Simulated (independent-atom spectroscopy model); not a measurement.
# X-ray reflectivity of Sn / MoSe₂ / GaAs

Calculated: specular X-ray reflectivity by Parratt recursion with Névot-Croce roughness and Henke factors; no beam divergence or background; θ is the grazing angle of incidence, not 2θ. Photon energy 10000 eV; layers from the top.

| layer | density (g/cm³) | thickness (nm) | roughness of its top (nm) |
| --- | --- | --- | --- |
| Sn | 6.84 | 21.9 | 0.92 |
| MoSe₂ | 5.94 | 3.71 | 0.83 |
| GaAs | 5.32 | substrate | 0.52 |

```
θ (°)  log₁₀ R
 0.08    -0.02
 0.11    -0.03
 0.14    -0.04
 0.17    -0.05
  0.2    -0.07
 0.23    -0.10
 0.26    -0.17
 0.29    -0.45
 0.32    -1.10
 0.35    -1.21
 0.38    -1.47
 0.41    -1.83
 0.44    -1.97
 0.47    -2.09
  0.5    -2.26
 0.53    -2.43
 0.56    -2.60
 0.59    -2.81
 0.62    -2.90
 0.65    -2.92
 0.68    -3.04
 0.71    -3.36
 0.74    -3.60
 0.77    -3.48
  0.8    -3.44
 0.83    -3.67
 0.86    -4.16
 0.89    -4.23
 0.92    -3.97
 0.95    -4.00
 0.98    -4.35
 1.01    -4.96
 1.04    -4.72
 1.07    -4.50
  1.1    -4.63
 1.13    -5.12
 1.16    -5.57
 1.19    -5.19
 1.22    -5.11
 1.25    -5.39
 1.28    -5.97
 1.31    -5.92
 1.34    -5.70
 1.37    -5.85
  1.4    -6.39
 1.43    -6.58
 1.46    -6.21
 1.49    -6.24
 1.52    -6.75
 1.55    -7.90
 1.58    -6.78
 1.61    -6.57
 1.64    -6.80
 1.67    -7.69
  1.7    -7.62
 1.73    -7.02
 1.76    -7.00
 1.79    -7.35
 1.82    -7.97
 1.85    -7.63
```

The reflectivity stays below one half from 0.29° on. Away from its ends the grid shows 9 minima deeper than 0.02 in log₁₀ R, and log₁₀ R is -7.6 at 1.85°.
